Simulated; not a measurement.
Calculated with an electronic-structure code: LiZn, relaxation

Run with:

```bash
dft run input.yaml --threads 2 --pin off --max-ram 2560MiB --backend cpu --events-out ev --progress --plain --runs-dir out
```

Input:

```yaml
crystal:
  lattice:
    - [2.947616, 4.423474, 0.0]
    - [2.947616, -4.423474, 0.0]
    - [0.0, 0.0, -4.271788]
  atoms:
    - { symbol: Li, position: [0.368, 0.632, 0.75] }
    - { symbol: Li, position: [0.632, 0.368, 0.25] }
    - { symbol: Zn, position: [0.3, 0.124, 0.75] }
    - { symbol: Zn, position: [0.7, 0.876, 0.25] }
    - { symbol: Zn, position: [0.124, 0.3, 0.25] }
    - { symbol: Zn, position: [0.876, 0.7, 0.75] }
    - { symbol: Li, position: [0.814, 0.186, 0.75] }
    - { symbol: Li, position: [0.186, 0.814, 0.25] }
  symmetry: { tolerance: 0.0003 }
kpoints:
  mp_grid: { grid: [5, 5, 5], shift: [0, 0, 0] }
magnetization:
  spin_polarized: false
scf:
  occupations: { method: fermi_dirac }
  lower_state_search: "off"
hamiltonian:
  pseudopotentials: { kind: paw }
  xc: r2scan
basis:
  ecutwfc: 500
  fft_grid_basis: typed
relax:
  max_steps: 40
  cell: { p_target: 0.0 }
output:
  forces: true
  stress: true
  eigenvalues: true
  bader: true
  populations: true
  elf: true
  write_potential: true
  volumetric_format: npy
  dos:
    e_range: [-12, 8]
    de: 0.05
    projected: { site_lists: { Li: [Li], Zn: [Zn] } }
  write_density: true
checkpoint:
  read: saved_state
```

Origin of the cell: a known structure type with other elements, at an estimated volume, so it need not be a known compound.

The smearing width isn't typed, so it takes its default of 0.1 eV.

The saved state is a converged single point of the same cell.

Steps («new basis» is an SCF on plane waves selected anew at the same cell):

| step | ΔF (meV/atom) | max force component (eV/Å) | P (GPa) | volume (Å³) | SCF iterations | step was |
| --- | --- | --- | --- | --- | --- | --- |
| 1 | 0.0 | 0.255 | 3.31 | 111.40 | 7 | accepted |
| 2 | -11.0 | 0.132 | 0.98 | 117.23 | 7 | accepted |
| 3 | -13.3 | 0.053 | -0.03 | 119.97 | 8 | accepted |
| 4 | -14.1 | 0.024 | 0.12 | 119.46 | 10 | accepted |
| 5 | -14.5 | 0.006 | -0.02 | 119.38 | 9 | accepted |
| 6 | -17.3 | 0.042 | -0.12 | 118.59 | 11 | accepted |
| 7 | -27.1 | 0.111 | 0.07 | 117.07 | 9 | accepted |
| 8 | -18.6 | 0.404 | 0.54 | 116.68 | 9 | rejected |
| 9 | -31.2 | 0.071 | -0.46 | 118.01 | 12 | accepted |
| 10 | -32.2 | 0.004 | -0.12 | 117.05 | 6 | accepted |
| 11 | -32.2 | 0.010 | 0.08 | 116.58 | 7 | rejected |
| 12 | -32.2 | 0.003 | 0.00 | 116.78 | 10 | accepted |
| 13 | -32.7 | 0.003 | 0.02 | 116.78 | 8 | new basis |

Step 1, with forces in eV/Å:

```xyz
8
Lattice="2.948 4.423 0.000 2.948 -4.423 0.000 0.000 0.000 -4.272" Properties=species:S:1:pos:R:3:forces:R:3 pbc="T T T" step=1
Li    2.948   -1.168   -3.204    0.000    0.090    0.000
Li    2.948    1.168   -1.068    0.000   -0.090    0.000
Zn    1.250    0.779   -3.204    0.255   -0.060    0.000
Zn    4.645   -0.779   -1.068   -0.255    0.060    0.000
Zn    1.250   -0.779   -1.068    0.255    0.060    0.000
Zn    4.645    0.779   -3.204   -0.255   -0.060    0.000
Li    2.948    2.778   -3.204    0.000    0.062    0.000
Li    2.948   -2.778   -1.068    0.000   -0.062    0.000
```

Step 2, with forces in eV/Å:

```xyz
8
Lattice="2.972 4.543 0.000 2.972 -4.543 0.000 0.000 0.000 -4.341" Properties=species:S:1:pos:R:3:forces:R:3 pbc="T T T" step=2
Li    2.972   -1.183   -3.256    0.000   -0.048    0.000
Li    2.972    1.183   -1.085    0.000    0.048    0.000
Zn    1.271    0.775   -3.256    0.132   -0.024    0.000
Zn    4.673   -0.775   -1.085   -0.132    0.024    0.000
Zn    1.271   -0.775   -1.085    0.132    0.024    0.000
Zn    4.673    0.775   -3.256   -0.132   -0.024    0.000
Li    2.972    2.873   -3.256    0.000   -0.017    0.000
Li    2.972   -2.873   -1.085    0.000    0.017    0.000
```

Step 3, with forces in eV/Å:

```xyz
8
Lattice="2.978 4.612 0.000 2.978 -4.612 0.000 0.000 0.000 -4.368" Properties=species:S:1:pos:R:3:forces:R:3 pbc="T T T" step=3
Li    2.978   -1.245   -3.276    0.000    0.004    0.000
Li    2.978    1.245   -1.092    0.000   -0.004    0.000
Zn    1.293    0.764   -3.276    0.053   -0.035    0.000
Zn    4.663   -0.764   -1.092   -0.053    0.035    0.000
Zn    1.293   -0.764   -1.092    0.053    0.035    0.000
Zn    4.663    0.764   -3.276   -0.053   -0.035    0.000
Li    2.978    2.917   -3.276    0.000    0.014    0.000
Li    2.978   -2.917   -1.092    0.000   -0.014    0.000
```

Step 4, with forces in eV/Å:

```xyz
8
Lattice="2.936 4.666 0.000 2.936 -4.666 0.000 0.000 0.000 -4.360" Properties=species:S:1:pos:R:3:forces:R:3 pbc="T T T" step=4
Li    2.936   -1.302   -3.270    0.000   -0.021    0.000
Li    2.936    1.302   -1.090    0.000    0.021    0.000
Zn    1.303    0.748   -3.270    0.024    0.005    0.000
Zn    4.568   -0.748   -1.090   -0.024   -0.005    0.000
Zn    1.303   -0.748   -1.090    0.024   -0.005    0.000
Zn    4.568    0.748   -3.270   -0.024    0.005    0.000
Li    2.936    2.970   -3.270    0.000   -0.004    0.000
Li    2.936   -2.970   -1.090    0.000    0.004    0.000
```

Step 6, with forces in eV/Å:

```xyz
8
Lattice="2.794 4.810 0.000 2.794 -4.810 0.000 0.000 0.000 -4.412" Properties=species:S:1:pos:R:3:forces:R:3 pbc="T T T" step=6
Li    2.794   -1.540   -3.309    0.000   -0.041    0.000
Li    2.794    1.540   -1.103    0.000    0.041    0.000
Zn    1.346    0.720   -3.309    0.028    0.023    0.000
Zn    4.242   -0.720   -1.103   -0.028   -0.023    0.000
Zn    1.346   -0.720   -1.103    0.028   -0.023    0.000
Zn    4.242    0.720   -3.309   -0.028    0.023    0.000
Li    2.794    3.151   -3.309    0.000   -0.042    0.000
Li    2.794   -3.151   -1.103    0.000    0.042    0.000
```

Step 7, with forces in eV/Å:

```xyz
8
Lattice="2.654 4.954 0.000 2.654 -4.954 0.000 0.000 0.000 -4.453" Properties=species:S:1:pos:R:3:forces:R:3 pbc="T T T" step=7
Li    2.654   -1.736   -3.339    0.000   -0.068    0.000
Li    2.654    1.736   -1.113    0.000    0.068    0.000
Zn    1.352    0.699   -3.339   -0.078    0.088    0.000
Zn    3.955   -0.699   -1.113    0.078   -0.088    0.000
Zn    1.352   -0.699   -1.113   -0.078   -0.088    0.000
Zn    3.955    0.699   -3.339    0.078    0.088    0.000
Li    2.654    3.290   -3.339    0.000   -0.111    0.000
Li    2.654   -3.290   -1.113    0.000    0.111    0.000
```

Step 9, with forces in eV/Å:

```xyz
8
Lattice="2.616 5.059 0.000 2.616 -5.059 0.000 0.000 0.000 -4.459" Properties=species:S:1:pos:R:3:forces:R:3 pbc="T T T" step=9
Li    2.616   -1.790   -3.344    0.000    0.049    0.000
Li    2.616    1.790   -1.115    0.000   -0.049    0.000
Zn    1.301    0.713   -3.344    0.071    0.009    0.000
Zn    3.931   -0.713   -1.115   -0.071   -0.009    0.000
Zn    1.301   -0.713   -1.115    0.071   -0.009    0.000
Zn    3.931    0.713   -3.344   -0.071    0.009    0.000
Li    2.616    3.300   -3.344    0.000   -0.030    0.000
Li    2.616   -3.300   -1.115    0.000    0.030    0.000
```

Step 10, with forces in eV/Å:

```xyz
8
Lattice="2.586 5.081 0.000 2.586 -5.081 0.000 0.000 0.000 -4.454" Properties=species:S:1:pos:R:3:forces:R:3 pbc="T T T" step=10
Li    2.586   -1.785   -3.341    0.000    0.004    0.000
Li    2.586    1.785   -1.114    0.000   -0.004    0.000
Zn    1.293    0.720   -3.341   -0.001   -0.003    0.000
Zn    3.878   -0.720   -1.114    0.001    0.003    0.000
Zn    1.293   -0.720   -1.114   -0.001    0.003    0.000
Zn    3.878    0.720   -3.341    0.001   -0.003    0.000
Li    2.586    3.299   -3.341    0.000    0.001    0.000
Li    2.586   -3.299   -1.114    0.000   -0.001    0.000
```

Step 13, with forces in eV/Å:

```xyz
8
Lattice="2.582 5.083 0.000 2.582 -5.083 0.000 0.000 0.000 -4.448" Properties=species:S:1:pos:R:3:forces:R:3 pbc="T T T" step=13
Li    2.582   -1.783   -3.336    0.000   -0.003    0.000
Li    2.582    1.783   -1.112    0.000    0.003    0.000
Zn    1.291    0.719   -3.336    0.002    0.001    0.000
Zn    3.874   -0.719   -1.112   -0.002   -0.001    0.000
Zn    1.291   -0.719   -1.112    0.002   -0.001    0.000
Zn    3.874    0.719   -3.336   -0.002    0.001    0.000
Li    2.582    3.298   -3.336    0.000   -0.002    0.000
Li    2.582   -3.298   -1.112    0.000    0.002    0.000
```

```
Free energy lowered by                                                                 : 32.7 meV/atom
Volume change                                                                          : 4.83 %
Final pressure                                                                         : 0.02 GPa
Relaxation steps listed                                                                : 13
Formation energy (elements under the same functional, gases as molecules, uncorrected) : -0.156 eV/atom
```

Caveats: the relaxation held the start's symmetry, so the end may be a saddle point.

The run took 6.3 min on 2 threads of Arm Neoverse N1, on a shared host, peak memory 0.79 GiB, from a saved density.
